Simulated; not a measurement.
Li3Al: what symmetry allows forces and stress to be

```xyz
4
Lattice="-1.9885 1.8653 4.3650 2.1995 -1.8653 4.4593 1.9885 1.8653 -4.3650" Properties=species:S:1:pos:R:3 pbc="T T T"
Li    0.0541    1.8653    2.3489
Li    2.1455    0.0000    2.1104
Li    0.1055    0.0000    4.4122
Al    0.0000    0.0000    0.0000
```

Method: DFT PBEsol, scalar-relativistic, plane waves, PAW.

Plane waves to 420 eV, a k mesh through Γ of 14×14×14 on the computed 4-atom cell and Gaussian smearing (0.10 eV); no spin polarisation.

This distorted cell has space group C2/m, with 4 operations.

Without a calculation: in which directions can each atom feel a force?

A force must be left unchanged by every operation that keeps its atom in place, so it lies in the space that those operations leave fixed. Atoms that the group maps onto each other feel forces of one size.
| atom | site symmetry | operations at the site | equivalent to atom | allowed force (Cartesian) |
| --- | --- | --- | --- | --- |
| Li1 | m | 2 | 1 | in the plane normal to (0.00, 1.00, 0.00) |
| Li2 | m | 2 | 1 | in the plane normal to (0.00, 1.00, 0.00) |
| Li3 | 2/m | 4 | 3 | none |
| Al4 | 2/m | 4 | 4 | none |

That leaves 2 independent force components of 12. A relaxation in this cell that keeps the symmetry moves the atoms in these directions alone.

And the stress tensor?

It must be invariant under the point group, which leaves 4 independent components: yz, xy vanish.

Do the computed values obey this?

Yes. Forces (eV/Å):
```
Li1 -0.013  0.000 -0.192
Li2  0.013  0.000  0.192
Li3  0.000  0.000  0.000
Al4  0.000  0.000  0.000
```

Stress (GPa, compression positive, xx yy zz yz xz xy): -0.29 -1.53 -1.15 0.00 -1.40 0.00. The program imposes the same operations on density, forces and stress, so this confirms the analysis and is no independent test of the calculation.

Run time: the PBEsol single point behind this (4 atoms in its input) needed 19 s (wall time) on one thread (processor not recorded). Launch command: `dft run input.yaml --threads 1 --pin off --max-ram 1331MiB --backend cpu --events-out ev --progress --plain --runs-dir out`. The program was a development build.
